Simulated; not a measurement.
Consider the following.

CdSe:
```xyz
2
Lattice="0.0000 2.8687 2.8687 2.8687 0.0000 2.8687 2.8687 2.8687 0.0000" Properties=species:S:1:pos:R:3 pbc="T T T"
Se     0.0000     0.0000     0.0000
Cd     2.8687     2.8687     2.8687
```

This is the PBE-relaxed structure.

Problem. All from plane-wave PAW PBE, unless another level is named. Give the electronic character.

Solution. metallic (no gap).

Problem. Give the Z2 indices of the occupied bands with spin–orbit coupling.

Solution. 0;(000).

Problem. Predict the gap with spin–orbit coupling.

Solution. none (metallic).

Space group Fm-3m (rock salt). This is a known high-pressure phase of the composition, computed here at zero pressure and temperature. The cell was relaxed with PBE under the symmetry of its start; of distortions, only those at the zone centre were tested. Spin–orbit coupling is left out wherever it is not named.

Potentials: the later of the program's two PAW sets.
